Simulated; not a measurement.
Problem. BAsO₄ in space group I-4 (No. 82; B on 2d, As on 2a, O on 8g) is relaxed with the unnamed program at the r²SCAN level (PAW). What lattice parameters of the conventional cell result?

Solution. a = 4.484 Å, c = 6.811 Å.

Problem. Give the free coordinates with the occupied sites.

Solution. In one choice of origin and axes:

| atom | site | symmetry | x | y | z |
|---|---|---|---|---|---|
| B | 2d | -4.. | 0.5000 | 0.0000 | 0.2500 |
| As | 2a | -4.. | 0.0000 | 0.0000 | 0.0000 |
| O | 8g | 1 | 0.3423 | 0.2247 | 0.3675 |

Problem. Is it a metal or does it have a gap at this level?

Solution. A gap of 5.53 eV, indirect.

The first step of the workflow began from a Materials Project structure, measured or hypothetical; the Crystallography Open Database files this formula in space group No. 82, but the cells were not matched. Whether it is the stable phase at ambient conditions was not checked. Symmetry was held in the r²SCAN relaxation; whether a distortion lowers the energy is not shown. Spin–orbit coupling is left out wherever it is not named.

Potentials: the earlier of the program's two PAW sets.
